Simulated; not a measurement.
# MgTi: distorted cells

These are results of DFT PBE, scalar-relativistic, plane waves, PAW, not measurements.

Plane waves to 420 eV, a k mesh through Γ of 18×18×8 on the computed 2-atom cell and Gaussian smearing (0.10 eV); no spin polarisation.

Reference cell:

```yaml
crystal:
  lattice:
    - [2.89434, 0.00000, 0.00000]
    - [-1.44717, 2.50657, 0.00000]
    - [0.00000, 0.00000, 5.25892]
  atoms:
    - { symbol: Mg, position: [0.00000, 0.00000, 0.00000] }
    - { symbol: Ti, position: [0.66667, 0.33333, 0.50000] }
```

Each variant moves atoms of this cell by the vectors given, if any (Å), and then applies a symmetric strain (tensor components, Cartesian axes). The reference cell isn't relaxed at this level. Energies are per atom at zero smearing, counted from the lowest variant. Pressure is positive in compression.

1. strain (xx yy zz yz xz xy, %) -2.21 -2.21 -0.71 0.00 0.00 0.00
2. strain (xx yy zz yz xz xy, %) 6.15 6.15 0.15 0.00 0.00 0.00
3. strain (xx yy zz yz xz xy, %) -2.80 -2.80 -1.30 0.00 0.00 0.00

Task: Order the variants by energy, lowest first.

Result: 1 (0.0 meV/atom), 3 (10.2 meV/atom), 2 (44.9 meV/atom).

Task: Order them by pressure, highest first.

Result: 3 (5.91 GPa), 1 (4.39 GPa), 2 (-6.23 GPa).

Cost: 3 timed runs behind this (PBE single point; inputs of 2 atoms) took 14 to 18 s of wall time each, on one thread (processor not recorded). Launch command: `dft run input.yaml --threads 1 --pin off --max-ram 1331MiB --backend cpu --events-out ev --progress --plain --runs-dir out`. The program was a development build.
